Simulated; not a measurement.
# Is this LiBeF3 stable against decomposition?

Theory: DFT PBE, scalar-relativistic, plane waves, PAW. All cells share a 420 eV cutoff and Γ-centred k meshes spaced at most about 0.3 Å⁻¹ (2π included). No spin polarisation.

The zero of energy is the elements' standard structures at the same level (F₂ as a molecule); no fitted shifts are applied.

All energies are static (0 K, no zero-point motion).

The competitors are the elements and 5 reference phases of this chemical system (from databases or known types: BeF2, Li2BeF4, LiBe, LiBeF3, LiF), relaxed at the same level; other known phases may be missing.

The candidate was reached from: a relaxed cell, shaken at random and relaxed again.

```xyz
5
Lattice="2.7680 0.0000 0.0000 0.0000 2.6139 4.0827 0.0000 -2.6139 4.0827" Properties=species:S:1:pos:R:3 pbc="T T T"
Li    1.3840    0.0000    5.6663
Be    0.0000    0.0000    0.4473
F     1.3840    0.0000    7.7132
F     0.0000    1.3178    5.3328
F     0.0000   -1.3178    5.3328
```

The lowest competing mixture at this composition:

```
  phase       space group             source  share of atoms  ΔE_f (eV/atom)
   BeF2  P3_121 (No. 152)  Materials Project          0.3000          -3.252
Li2BeF4     R-3 (No. 148)  Materials Project          0.7000          -3.119
```

Task: What are the hull's energy here, the candidate's formation energy and its margin?

Result: The hull lies at -3.159 eV/atom, the weighted sum of the last column. The candidate has -3.130 eV/atom, which is 29 meV/atom above it (30 meV/atom from unrounded values). The candidate matches no cell in the subsets of the Crystallography Open Database and the Materials Project at hand. That margin is within the range where metastable phases are often made. Checks: no imaginary mode at Γ (other wave vectors untested).
